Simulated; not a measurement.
# Calculated Zn-67 NMR of the central transition for CaMg14ZnO16

Cell: a computed structure from the Materials Project (it need not be an observed phase), atoms as given.

```cif
data_CaMg14ZnO16
_symmetry_space_group_name_H-M 'P4/mmm'
_symmetry_Int_Tables_number 123
_cell_length_a 8.5979
_cell_length_b 8.5979
_cell_length_c 4.3247
_cell_angle_alpha 90.000
_cell_angle_beta 90.000
_cell_angle_gamma 90.000
loop_
_atom_site_label
_atom_site_type_symbol
_atom_site_symmetry_multiplicity
_atom_site_Wyckoff_symbol
_atom_site_fract_x
_atom_site_fract_y
_atom_site_fract_z
Ca Ca 1 a 0.0000 0.0000 0.0000
Mg2 Mg 2 f 0.5000 0.0000 0.0000
Mg4 Mg 4 m 0.2557 0.0000 0.5000
Mg6 Mg 4 o 0.2505 0.5000 0.5000
Mg12 Mg 4 j 0.2531 0.2531 0.0000
Zn Zn 1 c 0.5000 0.5000 0.0000
O17 O 4 l 0.0000 0.2633 0.0000
O18 O 4 n 0.5000 0.2489 0.0000
O21 O 4 k 0.2501 0.2501 0.5000
O25 O 1 b 0.0000 0.0000 0.5000
O26 O 2 e 0.5000 0.0000 0.5000
O28 O 1 d 0.5000 0.5000 0.5000
```

One atom of each set is listed.

The numbers come from a DFT calculation (r2SCAN, plane waves and PAW, scalar-relativistic, 500 eV cutoff, Γ-centred 3×3×6 k-points, Fermi–Dirac smearing 0.02 eV).

Zn-67 has I = 5/2 and Q = 122.0 mb (Pyykkö 2018); at 21.1 T its Larmor frequency is ν₀ = 56.3 MHz. Only the quadrupole interaction is simulated: positions count from each site's isotropic chemical shift, and J coupling is left out, as are shift anisotropy and dipolar coupling, which fast spinning averages.

Simulated pattern of one Zn site (fast magic-angle spinning, Gaussian broadening 0.03 kHz):

offset (kHz), height and a bar:
```
  -0.8673          0 
  -0.8469          0 
  -0.8266          3 #
  -0.8062          5 #
  -0.7858          5 #
  -0.7655          5 #
  -0.7451          5 #
  -0.7247          5 ##
  -0.7043          5 ##
  -0.6840          5 ##
  -0.6636          5 ##
  -0.6432          6 ##
  -0.6229          6 ##
  -0.6025          6 ##
  -0.5821          6 ##
  -0.5617          6 ##
  -0.5414         18 #####
  -0.5210         65 ###################
  -0.5006         74 ######################
  -0.4802         53 ################
  -0.4599         44 #############
  -0.4395         40 ############
  -0.4191         37 ###########
  -0.3988         36 ###########
  -0.3784         35 ##########
  -0.3580         34 ##########
  -0.3376         34 ##########
  -0.3173         34 ##########
  -0.2969         35 ##########
  -0.2765         36 ###########
  -0.2562         37 ###########
  -0.2358         39 ############
  -0.2154         42 #############
  -0.1950         47 ##############
  -0.1747         54 ################
  -0.1543         70 #####################
  -0.1339        100 ##############################
  -0.1135         68 ####################
  -0.0932          9 ###
  -0.0728          0
```

(1) Which |C_Q| and η does the pattern imply?

Answers

(1) The pattern spans 0.713 kHz before broadening and its centre of gravity is at -0.333 kHz, which fixes P_Q; the places of the horns and steps fix η. That gives P_Q = 1.77 MHz, |C_Q| = 1.77 MHz and η = 0.00. The sign of C_Q can't be read from the pattern.

An axis of threefold or higher order runs through Zn, so V_zz lies along it and η is zero.

At this cell the r2SCAN pressure is -5 GPa, so with r2SCAN the cell would shrink if it were relaxed. The entry's cell may itself be off. With these PAW files V_zz is typically within 2 to 3 % of all-electron values, but misses above 10 % occur on Zn.

Time and hardware: a run of the calculation behind this (32 atoms in its input) took 2.3 min on one thread of Arm Neoverse V1. Launch command: `dft run input.yaml --threads 1 --pin off --max-ram 2560MiB --backend cpu --events-out ev --progress --plain --runs-dir out`. The host was shared, so the time is rough. The program was a development build.
